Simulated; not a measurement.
# Which oxides hold their oxygen?

Candidates compared on computed values. At an interface, oxygen moves towards the element that binds it most strongly. Formation energy per oxygen atom ranks the binary oxides, and the reference for it cancels in every difference.

β-Ga2O3 serves as the reference. Reaction per O atom: the row's oxide plus the reference's other element gives the reference oxide plus the row's element.

Computed with a plane-wave PAW program. ΔH_f: r²SCAN, 0 K, against the elements in the same set-up, no fitted corrections; the partner's electronegativity: pymatgen's element table.

Definitions used: energy per O = ΔH_f × atoms per O; reaction energy = reference − row (positive: the row is not reduced).

```
crystal                          ΔH_f (eV/atom)  atoms per O  electronegativity of the partner (Pauling)  energy per O (eV)  reaction energy (eV)
-------------------------------  --------------  -----------  ------------------------------------------  -----------------  --------------------
Nb2O5 (C2/m, mS14)                       −2.852        1.400                                        1.60             −3.993                  0.55
In2O3 (bixbyite)                         −1.826        1.667                                        1.78             −3.044                 −0.40
polar orthorhombic HfO2 (Pca2₁)          −3.754        1.500                                        1.30             −5.631                  2.19
β-Ga2O3, reference                       −2.063        1.667                                        1.81             −3.439                  0.00
SiO2 (P6₄22, hP9)                        −2.984        1.500                                        1.90             −4.476                  1.04
```

Runs started from generated or typed cells of the structure named: β-Ga2O3. No claim is made that these are known or stable phases: Nb2O5 (C2/m, mS14). Over 15 meV/atom above the lowest phase of their formula at hand: polar orthorhombic HfO2 (21 meV/atom, r²SCAN). Known as high-temperature phases, here as static cells: SiO2 (P6₄22, hP9), which is β-quartz. Spin–orbit coupling is left out unless named. ΔH_f counts from the lowest computed solid of each element, oxygen or nitrogen as a molecular crystal: Ga (Cmce), Hf (P6_3/mmc), In (I4/mmm), Nb (Im-3m), O (C2/m, antiferromagnetic), Si (Fd-3m).

Worked for polar orthorhombic HfO2:

1. energy per O: −3.754 × 1.500 = −5.631 eV
2. reaction energy: (−3.439) − (−5.631) = 2.19 eV

In order of reaction energy, most stable first: polar orthorhombic HfO2 (2.19 ± 0.065), SiO2 (P6₄22, hP9) (1.04 ± 0.065), Nb2O5 (C2/m, mS14) (0.55 ± 0.061), β-Ga2O3 (0.00 ± 0.071), In2O3 (−0.40 ± 0.071). The ± follows from allowances picked for this note (ΔH_f 0.04 eV/atom, 0.025 eV on the figure itself), carried to first order and added in quadrature, each row's own inputs moving alone, and r²SCAN's own misses between different oxides can be larger; ≈ joins neighbours closer than their two ± added in quadrature. 3 of the 4 others clearly beat the reference on this figure.

Not reduced by the reference's element: Nb2O5 (C2/m, mS14), polar orthorhombic HfO2, SiO2 (P6₄22, hP9) (the elements of such rows can in turn scavenge oxygen from β-Ga2O3). Reduced: In2O3.

Lower oxides of the row's element, ternary and intermetallic products and entropy are ignored and can undo a positive result. Uncorrected formation energies carry the functional's error for the molecule, which cancels in the reaction energy. Phases over 50 meV/atom above the lowest one at hand were not drawn (by r²SCAN where it compared them, else by the largest value; a layered or molecular lowest phase counts only with a dispersion term); other phases could lie lower still. The rows are a sample and no shortlist: familiar crystals first, some related and some not, whatever their agreement with measurement; tables with many equal figures were not kept. Limits of the draw: ΔH_f under −0.1 eV/atom; for ΔH_f, runs without a dispersion term, no Mn, and elements whose lowest cell is their usual one. As a rule kept out of such tables: 4f compounds, open-shell compounds run without a Hubbard term, cells found unstable in the tests at hand, cells close to a higher symmetry, and runs set to a pressure or over 12 % in volume from the crystal's fullest run.
